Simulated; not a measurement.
SiO₂ in space group Ama2 (No. 40; Si on 8c, O on 4a, O on 8c, O on 4b) under volume change, r²SCAN (plane waves, PAW), shape and atoms relaxed at each volume.

| V (Å³/atom) | E − E(relaxed) (meV/atom) | P (GPa) | gap on the k-mesh (eV) |
|---|---|---|---|
| 13.764 | 11.0 | 2.79 | 6.70 |
| 14.218 | 4.7 | 1.73 | 6.60 |
| 14.671 | 1.1 | 0.81 | 6.50 |
| 15.125 | 0.0 | 0.00 | 6.41 |
| 15.579 | 1.0 | -0.72 | 6.32 |
| 16.033 | 4.0 | -1.36 | 6.23 |
| 16.486 | 8.6 | -1.99 | 6.15 |

Task: What does a third-order Birch–Murnaghan fit give for V₀, B₀ and B′?

Result: V₀ = 15.12 Å³/atom, B₀ = 25.8 GPa, B′ = 2.9.

Task: How does the gap respond to pressure near equilibrium?

Result: dE_g/d ln V ≈ -3.1 eV, so dE_g/dP = −(dE_g/d ln V)/B₀ ≈ 120 meV/GPa (for the gap sampled on this mesh).

The workflow started from a Materials Project entry (that database holds measured and hypothetical structures alike); the Crystallography Open Database copy checked does not list it. It is not the phase usual at ambient conditions (α-quartz, space group No. 152 or 154 by handedness). The r²SCAN relaxation kept the symmetry of its start; whether a distortion lowers the energy is not shown.

Potentials: the later of the program's two PAW sets.
